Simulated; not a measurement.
Relaxed-ion elastic tensor of ZnS (wurtzite, P6_3mc) in GPa (Voigt order), plane-wave PAW LDA; density 4.35 g/cm³, 18.58 Å³ per atom.

|  | 1 | 2 | 3 | 4 | 5 | 6 |
|---|---|---|---|---|---|---|
| 1 | 137 | 65.6 | 51.0 | 0.0 | 0.0 | 0.0 |
| 2 | 65.6 | 137 | 51.0 | 0.0 | 0.0 | 0.0 |
| 3 | 51.0 | 51.0 | 164 | 0.0 | 0.0 | 0.0 |
| 4 | 0.0 | 0.0 | 0.0 | 30.5 | 0.0 | 0.0 |
| 5 | 0.0 | 0.0 | 0.0 | 0.0 | 30.5 | 0.0 |
| 6 | 0.0 | 0.0 | 0.0 | 0.0 | 0.0 | 35.9 |

### Question
Is the crystal mechanically stable?

### Answer
Yes: the smallest eigenvalue of C is 30.5 GPa.

### Question
Work out the Voigt, Reuss and Hill averages.

### Answer
K_V = 86.0, K_R = 85.9, K_H = 86.0; G_V = 37.5, G_R = 35.8, G_H = 36.7 GPa.

### Question
Give Young's modulus, Poisson's ratio, Pugh's ratio and the universal anisotropy index.

### Answer
E = 9KG/(3K + G) = 96.3 GPa; ν = 0.31; K/G = 2.35 (ductile by the Pugh limit of 1.75); A_U = 5G_V/G_R + K_V/K_R − 6 = 0.23.

### Question
Estimate the sound speeds and the Debye temperature.

### Answer
v_l = √((K + 4G/3)/ρ) = 5570 m/s, v_t = √(G/ρ) = 2900 m/s, mean 3250 m/s; Θ = (h/k)(3n/4πV)^(1/3) v_m = 365 K.

### Question
Solve the Christoffel equation for the three sound speeds along x, y, z.

### Answer
Eigenvalues of C_ijkl n_j n_l equal ρv² (piezoelectric stiffening left out). In km/s, slowest first: x 2.65, 2.87, 5.62; y 2.65, 2.87, 5.62; z 2.65, 2.65, 6.14.

### Question
How much does each axis shrink under pressure?

### Answer
Linear compressibilities β_i = Σ_j S_ij (j = 1 to 3): x 4.0, y 4.0, z 3.6 per TPa.

The cell was relaxed with LDA under the symmetry of its start.

Potentials: the earlier of the program's two PAW sets. The files were generated under PBE; for other functionals the program regenerates the frozen cores, and for LDA and PBEsol the local potential too.
